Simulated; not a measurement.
BN in space group P6_222 (No. 180; B on 3d, N on 3c) under volume change, LDA in a plane-wave PAW code, shape and atoms relaxed at each volume.

```tsv
V (Å³/atom)	E − E(relaxed) (meV/atom)	P (GPa)	gap on the k-mesh (eV)
5.026	65.9	45.73	3.77
5.192	?	?	?
5.357	6.6	13.11	3.71
5.523	0.0	0.00	3.67
5.689	6.0	-11.38	3.63
5.854	23.0	-21.25	3.60
6.020	?	?	?
```

Question: What belongs in the gaps?

Answer: 
- 5.192, E − E(relaxed) (meV/atom): 27.8
- 5.192, P (GPa): 28.26
- 5.192, gap on the k-mesh (eV): 3.74
- 6.020, E − E(relaxed) (meV/atom): 49.5
- 6.020, P (GPa): -29.81
- 6.020, gap on the k-mesh (eV): 3.56

Question: What does a third-order Birch–Murnaghan fit give for V₀, B₀ and B′?

Answer: V₀ = 5.52 Å³/atom, B₀ = 407 GPa, B′ = 3.7.

Question: How does the gap respond to pressure near equilibrium?

Answer: dE_g/d ln V ≈ -1.2 eV, so dE_g/dP = −(dE_g/d ln V)/B₀ ≈ 2.9 meV/GPa (for the gap sampled on this mesh).

The start of the workflow was typed in or built on a structure type; neither database checked (COD, Materials Project) lists it. It is none of the well-known phases of BN (layered hexagonal, No. 194; zincblende, No. 216; wurtzite, No. 186). The LDA relaxation kept the symmetry of its start; phonons on a q-mesh show no instability. Each B is bonded to four N in a three-dimensional covalent network, hence the high bulk modulus.

Potentials: the later of the program's two PAW sets.
